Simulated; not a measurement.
Given:

BaTiO₃:
```yaml
crystal:
  lattice:
    - [2.81764, 1.62676, 2.30864]
    - [-2.81764, 1.62676, 2.30864]
    - [0.00000, -3.25353, 2.30864]
  atoms:
    - { symbol: Ba, position: [0.00045, 0.00045, 0.00045] }
    - { symbol: Ti, position: [0.51149, 0.51149, 0.51149] }
    - { symbol: O, position: [0.48847, 0.98221, 0.48847] }
    - { symbol: O, position: [0.48847, 0.48847, 0.98221] }
    - { symbol: O, position: [0.98221, 0.48847, 0.48847] }
```

This is the PBEsol-relaxed structure. Cartesian axes are those of the cell as given.

**Question.** All from DFT-PBEsol with PAW potentials, unless another level is named. Estimate the zero-point energy.

**Answer.** 58.1 meV/atom.

**Question.** Predict the bulk modulus (Birch–Murnaghan fit).

**Answer.** 126 GPa.

**Question.** Predict the piezoelectric stress constants (proper, relaxed ions, C/m²).

**Answer.** e15 = e24 = 5.38, e16 = e21 = 2.75, e22 = -2.75, e31 = e32 = 2.80, e33 = 4.19.

Space group R3m. This is a known low-temperature phase of the composition, computed here at zero pressure and temperature. The PBEsol relaxation kept the symmetry of its start; whether a distortion lowers the energy is not shown. The run is not spin-polarised. Signs of piezoelectric constants follow the polarity of the cell as given. Scalar-relativistic: spin–orbit coupling is off unless named, which matters more the heavier the elements.

Potentials: the earlier of the program's two PAW sets. The files were generated under PBE; for other functionals the program regenerates the frozen cores, and for LDA and PBEsol the local potential too.
